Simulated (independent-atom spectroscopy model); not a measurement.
Calculated for a thin film: kinematic factor at the mean atomic weight, Rutherford cross section in the laboratory frame with L'Ecuyer screening, area = atoms × cross section. Energy loss, isotope splitting and nuclear resonances are left out, resolution is ideal, and atoms about as light as the ion give no peak. Conditions: 1.5 MeV ⁴He ions, scattering angle 170°.

Task: Which composition gives this spectrum?

```
energy (keV)  relative intensity
        1194               100.0
        1357                72.9
```

In this model the signal per atom, relative to the largest, is 0.229 for the peak at 1194, 1.00 for the peak at 1357.

A. TbGa₆
B. TbGa
C. TbGa₂
D. Tb₅Ga₃

Result: A. Assignments: 1194 Ga, 1357 Tb. Intensity over signal per atom gives Ga 100.0/0.229 ≈ 440, Tb 72.9/1.00 ≈ 73, in the ratio 6 : 1.
